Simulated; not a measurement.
From formation energies to a reaction energy: SnBi3O

All numbers below come from DFT PBE, scalar-relativistic, plane waves, PAW. Settings: cutoff 420 eV, Γ-centred meshes spaced at most about 0.3 Å⁻¹, and about 0.25 Å⁻¹ or finer for metals (2π included), Gaussian smearing. No spin polarisation.

The zero of energy is the elements' standard structures at the same level (O₂ as a molecule); no fitted shifts are applied. The references include grey tin.

All energies are static (0 K, no zero-point motion). No dispersion correction is applied, so the spacing and binding between layers, chains or molecules are poorly described (SnO P4/nmm). These runs have no spin–orbit coupling, which can matter for Bi.

A trial structure of SnBi3O (reached from: Sr3BiN type (Pm-3m); relaxed: space group Pm-3m (No. 221), a = 5.055 Å) has a formation energy of -0.096 eV/atom. At its composition the lowest mixture among the elements and 15 reference phases computed alike (others may be missing) consists of these:

| phase | source | ΔE_f (eV/atom) |
| --- | --- | --- |
| Bi (solid) | element | 0.000 |
| SnO (P4/nmm) | COD | -1.261 |

Problem. Write the balanced decomposition and find its energy per atom, per formula unit and per mole of formula units.

Solution. Balancing Sn, Bi and O gives SnBi3O → 3 Bi + SnO. The left side holds 5 atoms, and the products take 3/5 (Bi) and 2/5 (SnO) of them. The mixture therefore lies at 3/5 × (0.000) + 2/5 × (-1.261) = -0.504 eV/atom. The reaction energy is -0.504 − (-0.096) = -0.408 eV/atom. Times 5 atoms that is -2.040 eV per SnBi3O, and times 96.485 it is -197 kJ per mole of SnBi3O. Decomposition is downhill, so the trial structure is unstable against this mixture.
